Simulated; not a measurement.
Relaxed-ion elastic tensor of Fe (bcc (W type), space group No. 229) in GPa (Voigt order), plane-wave PAW PBEsol; density 8.58 g/cm³, 10.81 Å³ per atom.

```csv
,1,2,3,4,5,6
1,324,176,176,0.0,0.0,0.0
2,176,324,176,0.0,0.0,0.0
3,176,176,324,0.0,0.0,0.0
4,0.0,0.0,0.0,137,0.0,0.0
5,0.0,0.0,0.0,0.0,137,0.0
6,0.0,0.0,0.0,0.0,0.0,137
```

Is the crystal mechanically stable?

Yes: the smallest eigenvalue of C is 137 GPa.

Work out the Voigt, Reuss and Hill averages.

K_V = 226, K_R = 226, K_H = 226; G_V = 112, G_R = 102, G_H = 107 GPa.

Give Young's modulus, Poisson's ratio, Pugh's ratio and the universal anisotropy index.

E = 9KG/(3K + G) = 277 GPa; ν = 0.30; K/G = 2.11 (ductile by the Pugh limit of 1.75); A_U = 5G_V/G_R + K_V/K_R − 6 = 0.47.

Estimate the sound speeds and the Debye temperature.

v_l = √((K + 4G/3)/ρ) = 6550 m/s, v_t = √(G/ρ) = 3530 m/s, mean 3940 m/s; Θ = (h/k)(3n/4πV)^(1/3) v_m = 531 K.

Give the Zener ratio and Young's modulus along [100], [110] and [111].

A = 2C44/(C11 − C12) = 1.85; 1/E = S11 − 2(S11 − S12 − S44/2)Γ with Γ = 0, 1/4, 1/3 gives 200, 290, 342 GPa.

Solve the Christoffel equation for the three sound speeds along [100], [110], [111].

Eigenvalues of C_ijkl n_j n_l equal ρv². In km/s, slowest first: [100] 3.99, 3.99, 6.15; [110] 2.94, 3.99, 6.72; [111] 3.33, 3.33, 6.90.

Space group Im-3m (bcc (W type)). Symmetry was held in the PBEsol relaxation. Spin order of the final state: ferromagnetic, chosen from 3 collinear starts compared on coarse meshes (ties went to the first, and starts can fall back to one state), not a proven ground state. Textbook magnetic order: ferromagnetic. As this level gives no gap, shear constants depend on the k-mesh and smearing (Fermi–Dirac, 0.1 eV here). On the denser mesh and wider smearing of the elastic run this cell carries a stress of 0.4 GPa.

Potentials: the earlier of the program's two PAW sets. The files were generated under PBE; for other functionals the program regenerates the frozen cores, and for LDA and PBEsol the local potential too.
